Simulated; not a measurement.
CdInO2 and its competing phases

Theory: DFT PBE, scalar-relativistic, plane waves, PAW. All cells share a 420 eV cutoff and Γ-centred k meshes spaced at most about 0.3 Å⁻¹ (about 0.25 or finer for metals, 2π included). No spin polarisation.

Energies over the elements count from the elements' standard structures at the same level (O₂ as a molecule), with no fitted energy shifts.

Temperature and zero-point effects are left out.

The competitors are the elements and 10 reference phases of this chemical system (from databases or known types, among them Cd3In, CdIn, CdIn2O4, CdIn3, CdO, CdO2, In2O, In2O3), relaxed at the same level; other known phases may be missing.

The candidate was reached from: In between sheets of the CdCl2 type, stage 1.

```cif
data_structure
_symmetry_space_group_name_H-M 'P6_3mc'
_symmetry_Int_Tables_number 186
_cell_length_a 3.2882
_cell_length_b 3.2882
_cell_length_c 13.0186
_cell_angle_alpha 90.000
_cell_angle_beta 90.000
_cell_angle_gamma 120.000
_cell_volume 121.90
loop_
_atom_site_label
_atom_site_type_symbol
_atom_site_symmetry_multiplicity
_atom_site_Wyckoff_symbol
_atom_site_fract_x
_atom_site_fract_y
_atom_site_fract_z
_atom_site_occupancy
Cd1 Cd 2 b 0.33333 0.66667 0.11275 1
In1 In 2 b 0.33333 0.66667 0.38180 1
O1 O 2 b 0.66667 0.33333 0.30329 1
O2 O 2 a 0.00000 0.00000 0.98245 1
```

**Question.** Is it stable, and against what?

**Answer.** Not stable. Its formation energy is -0.993 eV/atom. The lowest competing mixture at this composition is this:

| phase | space group | source | share of atoms | ΔE_f (eV/atom) |
| --- | --- | --- | --- | --- |
| Cd | - | element | 0.1250 | -0.0060 |
| CdIn2O4 | Fd-3m (No. 227) | Materials Project | 0.8750 | -1.434 |

The lowest database cell of Cd (-0.0060) lies slightly below the reference, hence the non-zero entry.

The mixture lies at -1.256 eV/atom, and the candidate lies 0.26 eV/atom above it. The candidate matches no cell in the subsets of the Crystallography Open Database and the Materials Project at hand. A phase this far over the hull is unlikely to be made.
